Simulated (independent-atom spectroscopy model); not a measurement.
X-ray reflectivity of PbS / GaN

Calculated: specular X-ray reflectivity by Parratt recursion with Névot-Croce roughness and Henke factors; no beam divergence or background; θ is the grazing angle of incidence, not 2θ. Photon energy 8047.8 eV; layers from the top.

| layer | density (g/cm³) | thickness (nm) | roughness of its top (nm) |
| --- | --- | --- | --- |
| PbS | 6.88 | 1.75 | 0.34 |
| GaN | 6.15 | substrate | 0.58 |

(θ (°), log₁₀ R): (0.100, -0.02), (0.150, -0.03), (0.200, -0.04), (0.250, -0.05), (0.300, -0.08), (0.350, -0.55), (0.400, -1.12), (0.450, -1.46), (0.500, -1.73), (0.550, -1.95), (0.600, -2.15), (0.650, -2.31), (0.700, -2.47), (0.750, -2.60), (0.800, -2.73), (0.850, -2.85), (0.900, -2.96), (0.950, -3.06), (1.000, -3.16), (1.050, -3.25), (1.100, -3.34), (1.150, -3.42), (1.200, -3.51), (1.250, -3.59), (1.300, -3.66), (1.350, -3.74), (1.400, -3.81), (1.450, -3.89), (1.500, -3.96), (1.550, -4.03), (1.600, -4.10), (1.650, -4.17), (1.700, -4.24), (1.750, -4.31), (1.800, -4.38), (1.850, -4.45), (1.900, -4.51), (1.950, -4.58), (2.000, -4.65), (2.050, -4.71), (2.100, -4.78), (2.150, -4.85), (2.200, -4.91), (2.250, -4.98), (2.300, -5.04), (2.350, -5.11), (2.400, -5.17), (2.450, -5.23), (2.500, -5.30), (2.550, -5.36), (2.600, -5.42), (2.650, -5.48), (2.700, -5.54), (2.750, -5.60), (2.800, -5.66), (2.850, -5.72), (2.900, -5.78), (2.950, -5.84), (3.000, -5.90), (3.050, -5.96)

The reflectivity stays below one half from 0.35° on. Away from its ends the grid shows no minima deeper than 0.02 in log₁₀ R, and log₁₀ R is -6.0 at 3.05°.
